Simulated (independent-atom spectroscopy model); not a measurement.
Ion backscattering of RbLiSO₄

Material: RbLiSO₄, density 3.045 g/cm³ (from a DFT-relaxed cell). Simulated ion backscattering from a thin film (Rutherford cross sections with L'Ecuyer screening, mean atomic weights, no energy loss or resonances); ideal resolution, and atoms about as light as the ion give no peak.

Input settings:

```yaml
task: "rbs"
elements: ["Rb", "Li", "S", "O"]
counts: [1, 1, 1, 4]
density: 3.045   # g/cm^3
ion: "H"
ion_energy: 0.3   # MeV
scattering_angle: 160   # deg
```

Conditions: 0.3 MeV ¹H ions, scattering angle 160°.

```csv
energy (keV),assignment,relative intensity,kinematic factor,cross section (b/sr)
170.1,Li,0.64,0.5671,0.132
234.9,O,18.9,0.7830,0.970
265.6,S,18.9,0.8852,3.89
286.6,Rb,100.0,0.9553,20.5
```

Question: How do the shares of the listed intensity compare with the atomic fractions?

Answer: Rb: 72.2 % of the intensity, 14.3 % of the atoms; S: 13.7 % of the intensity, 14.3 % of the atoms; O: 13.6 % of the intensity, 57.1 % of the atoms; Li: 0.5 % of the intensity, 14.3 % of the atoms. The Rutherford cross section grows roughly as Z².
